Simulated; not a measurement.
## ZnCd3Se2: balancing the decomposition

Method: DFT PBE, scalar-relativistic, plane waves, PAW. All cells share a 420 eV cutoff and Γ-centred k meshes spaced at most about 0.3 Å⁻¹ (about 0.25 or finer for metals, 2π included). No spin polarisation.

Energies over the elements count from the elements' standard structures at the same level, with no fitted energy shifts.

All energies are static (0 K, no zero-point motion). Zn atoms have no neighbour within bonding distance in ZnCd3Se2 P6/mmm, so such a cell has in effect fallen apart. The reference form of Se is held partly by dispersion forces, which this level lacks.

A trial structure of ZnCd3Se2 (reached from: SmAl3Pd2 type (P6/mmm); relaxed: space group P6/mmm (No. 191), a = 7.093 Å, c = 3.976 Å) has a formation energy of 0.006 eV/atom. At its composition the lowest mixture among the elements and 9 reference phases computed alike (others may be missing) consists of these:

```json
{"phase": "Cd (solid)", "source": "element", "ΔE_f (eV/atom)": "-0.006"}
{"phase": "CdSe (F-43m)", "source": "Materials Project", "ΔE_f (eV/atom)": "-0.633"}
{"phase": "ZnSe (F-43m)", "source": "Materials Project", "ΔE_f (eV/atom)": "-0.713"}
```

The lowest database cell of Cd (-0.006) lies slightly below the reference, hence the non-zero entry.

Task: Write the balanced decomposition and find its energy per atom, per formula unit and per mole of formula units.

Result: Balancing Zn, Cd and Se gives ZnCd3Se2 → 2 Cd + CdSe + ZnSe. The left side holds 6 atoms, and the products take 2/6 (Cd), 2/6 (CdSe) and 2/6 (ZnSe) of them. The mixture therefore lies at 2/6 × (-0.006) + 2/6 × (-0.633) + 2/6 × (-0.713) = -0.451 eV/atom. The reaction energy is -0.451 − (0.006) = -0.457 eV/atom. Times 6 atoms that is -2.742 eV per ZnCd3Se2, and times 96.485 it is -265 kJ per mole of ZnCd3Se2. Decomposition is downhill, so the trial structure is unstable against this mixture.
